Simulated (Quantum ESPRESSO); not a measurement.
Field gradients of MgH₂ from a PBE PAW density (pw.x of a modified build of Quantum ESPRESSO, JTH datasets) with the all-electron reconstruction of Petrilli and co-workers, 30 Ha, k-mesh 5×3×5 through Γ:

```
MgH2
1.0
    4.72194     0.00000     0.00000
    0.00000     9.30579     0.00000
    0.00000     0.00000     4.87029
Mg H
8 16
Direct
  0.27482   0.11781   0.02862
  0.72518   0.88219   0.97138
  0.22518   0.88219   0.52862
  0.77482   0.11781   0.47138
  0.77482   0.38219   0.97138
  0.22518   0.61781   0.02862
  0.72518   0.61781   0.47138
  0.27482   0.38219   0.52862
  0.51142   0.47476   0.24222
  0.48858   0.52524   0.75778
  0.98858   0.52524   0.74222
  0.01142   0.47476   0.25778
  0.01142   0.02524   0.75778
  0.98858   0.97476   0.24222
  0.48858   0.97476   0.25778
  0.51142   0.02524   0.74222
  0.33626   0.70384   0.37765
  0.66374   0.29616   0.62235
  0.16374   0.29616   0.87765
  0.83626   0.70384   0.12235
  0.83626   0.79616   0.62235
  0.16374   0.20384   0.37765
  0.66374   0.20384   0.12235
  0.33626   0.79616   0.87765
```
Geometry: a computed entry of the Materials Project; it was not checked against measured cells. It is MgH2 in Pbca; whether this form has been observed was not checked. Stability against distortions was not tested.

Vzz is the sum of three terms, each taken along its main axis: the smooth valence density, the ions (nucleus and frozen core) with the augmentation charges of all other spheres, and the all-electron minus smooth density in the atom's own sphere. The split hangs on the datasets.  Cores are frozen. Against all-electron runs on small test molecules, this scheme's |Vzz| missed by −3 to +1 % on H. Mg had no test against all-electron runs.

```json
[
 {"site": "Mg (atoms 1, 2, 3, 4, 5, 6, …)", "smooth valence density": "0.021", "ions and other spheres": "-0.015", "own sphere": "(withheld)", "Vzz (a.u.)": "(withheld)"},
 {"site": "H1 (atoms 9, 10, 11, 12, 13, 14, …)", "smooth valence density": "-0.051", "ions and other spheres": "0.073", "own sphere": "(withheld)", "Vzz (a.u.)": "(withheld)"},
 {"site": "H2 (atoms 17, 18, 19, 20, 21, 22, …)", "smooth valence density": "0.105", "ions and other spheres": "-0.154", "own sphere": "(withheld)", "Vzz (a.u.)": "(withheld)"}
]
```

Task: Fill in the missing entries.

Result: 
- Mg (atoms 1, 2, 3, 4, 5, 6, …), own sphere: 0.093
- Mg (atoms 1, 2, 3, 4, 5, 6, …), Vzz (a.u.): 0.099
- H1 (atoms 9, 10, 11, 12, 13, 14, …), own sphere: 0.000
- H1 (atoms 9, 10, 11, 12, 13, 14, …), Vzz (a.u.): 0.022
- H2 (atoms 17, 18, 19, 20, 21, 22, …), own sphere: 0.000
- H2 (atoms 17, 18, 19, 20, 21, 22, …), Vzz (a.u.): -0.049
